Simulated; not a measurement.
GeO$_{2}$:
```cif
data_Ge2O4
_chemical_formula_sum 'Ge2 O4'
_space_group_name_H-M_alt 'P 1'
_space_group_IT_number 1
_cell_length_a 4.40858
_cell_length_b 4.40858
_cell_length_c 2.86214
_cell_angle_alpha 90.000
_cell_angle_beta 90.000
_cell_angle_gamma 90.000
loop_
_space_group_symop_operation_xyz
  'x, y, z'
loop_
_atom_site_label
_atom_site_type_symbol
_atom_site_fract_x
_atom_site_fract_y
_atom_site_fract_z
_atom_site_occupancy
Ge1 Ge 0.00000 0.00000 0.00000 1
Ge2 Ge 0.50000 0.50000 0.50000 1
O1 O 0.30638 0.30638 0.00000 1
O2 O 0.19362 0.80638 0.50000 1
O3 O 0.69362 0.69362 0.00000 1
O4 O 0.80638 0.19362 0.50000 1
```

This is the HSE06-relaxed structure.

Task: All from HSE06 (plane waves, PAW), unless another level is named. Give the gap with spin–orbit coupling.

Result: 3.82 eV (at the special points and the edges found without it).

Task: And the valence-band maximum?

Result: at Γ.

Space group P4_2/mnm (rutile). The HSE06 relaxation kept the symmetry of its start. The hybrid was solved on a coarse mesh, the path and, where they were found, the r²SCAN edge points; its band edges are the extreme levels among these. Spin–orbit coupling is left out wherever it is not named.

Potentials: the later of the program's two PAW sets.
